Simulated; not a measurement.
Cr2CdS4:
```
CELL_PARAMETERS angstrom
      0.00000     5.14203     5.14203
      5.14203     0.00000     5.14203
      5.14203     5.14203     0.00000
ATOMIC_POSITIONS crystal
  Cr 0.12500 0.12500 0.12500
  Cr 0.62500 0.12500 0.12500
  Cr 0.12500 0.12500 0.62500
  Cr 0.12500 0.62500 0.12500
  S  0.89017 0.89017 0.89017
  S  0.92050 0.35983 0.35983
  S  0.89017 0.89017 0.32950
  S  0.35983 0.92050 0.35983
  S  0.32950 0.89017 0.89017
  S  0.35983 0.35983 0.35983
  S  0.89017 0.32950 0.89017
  S  0.35983 0.35983 0.92050
  Cd 0.50000 0.50000 0.50000
  Cd 0.75000 0.75000 0.75000
```
The run is spin-polarised; directions of the spins, atom by atom: ↑ ↑ ↑ ↑ 0 0 0 0 0 0 0 0 0 0.

Relaxed with r²SCAN. Special points in fractions of this cell's reciprocal vectors: Γ (0.000, 0.000, 0.000); X (0.500, 0.000, 0.500); U (0.625, 0.250, 0.625); K (0.375, 0.375, 0.750); L (0.500, 0.500, 0.500); W (0.500, 0.250, 0.750).

Problem. List the band energies nearest the valence-band maximum at these points for r²SCAN in a plane-wave PAW code.

Solution. In eV from the valence-band maximum; about four levels below and three above (degenerate sets whole), none deeper than 8.9 eV; points with the same levels are listed once.

```tsv
k	below	above
Γ ↑	-0.96 -0.96 -0.96 -0.04 -0.04 -0.04	2.80 2.80 2.80
X ↑	-0.32 -0.32 -0.24 -0.24	1.57 1.57 1.71 1.71
U ↑	-0.42 -0.36 -0.31 -0.13	1.77 1.84 1.89
L ↑	-0.44 -0.44 -0.31 -0.31	2.01 2.25 2.25
W ↑	-0.35 -0.35 -0.21 -0.21	1.85 1.85 1.97 1.97
Γ ↓	-1.57 -1.57 -1.57 -0.12 -0.12 -0.12	1.31 1.83 1.83
X ↓	-1.15 -1.15 -1.06 -1.06	2.33 2.33 2.83 2.83
U ↓	-1.37 -1.34 -1.12 -0.88	2.46 2.55 2.91
L ↓	-1.13 -1.13 -0.55 -0.55	2.38 2.38 2.50
W ↓	-1.33 -1.33 -1.12 -1.12	2.74 2.74 2.75 2.75
```

Space group Fd-3m (spinel). The workflow started from an entry of the Crystallography Open Database (COD). Whether it is the stable phase at ambient conditions was not checked. The r²SCAN relaxation kept the symmetry of its start; whether a distortion lowers the energy is not shown. Magnetic state: ferromagnetic, chosen from 2 collinear starts compared on coarse meshes (ties went to the first, and starts can fall back to one state), not a proven ground state. Other orbital occupations within this spin state were not tried. No Hubbard U is applied. Scalar-relativistic: spin–orbit coupling is off unless named, which matters more the heavier the elements.

Potentials: the later of the program's two PAW sets.
